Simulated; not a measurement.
Al₅W (space group P6_322)

```
Al5W
1.0
    4.83998     0.00000     0.00000
   -2.41999     4.19154     0.00000
    0.00000     0.00000     8.75417
Al W
10 2
Direct
  0.00000   0.00000   0.75000
  0.00000   0.00000   0.25000
  0.33333   0.66667   0.75000
  0.66667   0.33333   0.25000
  0.33825   0.33825   0.00000
  0.00000   0.33825   0.50000
  0.66175   0.00000   0.00000
  0.66175   0.66175   0.50000
  0.00000   0.66175   0.00000
  0.33825   0.00000   0.50000
  0.33333   0.66667   0.25000
  0.66667   0.33333   0.75000
```

The atoms are displaced by Q × the pattern below (from a DFPT mode at Γ, largest move 1; Q in Å), at fixed cell.

```tsv
atom	x	y	z
Al1	0.000	0.000	1.000
Al2	0.000	0.000	-1.000
Al3	0.000	0.000	-0.375
Al4	0.000	0.000	0.375
Al5	0.295	0.511	0.000
Al6	0.295	-0.511	0.000
Al7	-0.590	0.000	0.000
Al8	0.295	0.511	0.000
Al9	0.295	-0.511	0.000
Al10	-0.590	0.000	0.000
W11	0.000	0.000	-0.016
W12	0.000	0.000	0.016
```

Computed with LDA (plane waves to 420 eV, PAW, scalar-relativistic). k mesh 9×9×5 (Γ-centred), Fermi-Dirac smearing 0.05 eV. Energies are smeared free energies. With partly filled bands, energies and forces of such displacements shift with the k mesh and the smearing. Al5W is run without spin polarisation. Al5W was relaxed with its symmetry unable to fall. Spin-orbit coupling is left out, though W is heavy. This structure of Al5W comes from the Materials Project and wasn't matched to a measured cell, so whether it has been observed is unchecked. ΔE is measured from the undisplaced structure.

Give the computed ΔE (meV/cell) at Q (Å) = -0.233, -0.187, -0.140, -0.093, -0.047, 0.047, 0.187, 0.280.


```json
[
 {"Q (Å)": "-0.233", "ΔE (meV/cell)": "495"},
 {"Q (Å)": "-0.187", "ΔE (meV/cell)": "315"},
 {"Q (Å)": "-0.140", "ΔE (meV/cell)": "176"},
 {"Q (Å)": "-0.093", "ΔE (meV/cell)": "78"},
 {"Q (Å)": "-0.047", "ΔE (meV/cell)": "19"},
 {"Q (Å)": "0.047", "ΔE (meV/cell)": "19"},
 {"Q (Å)": "0.187", "ΔE (meV/cell)": "315"},
 {"Q (Å)": "0.280", "ΔE (meV/cell)": "718"}
]
```

(For displaced atoms, the force is minus the slope of the energy, and its curvature is a force constant, which sets phonon frequencies.)
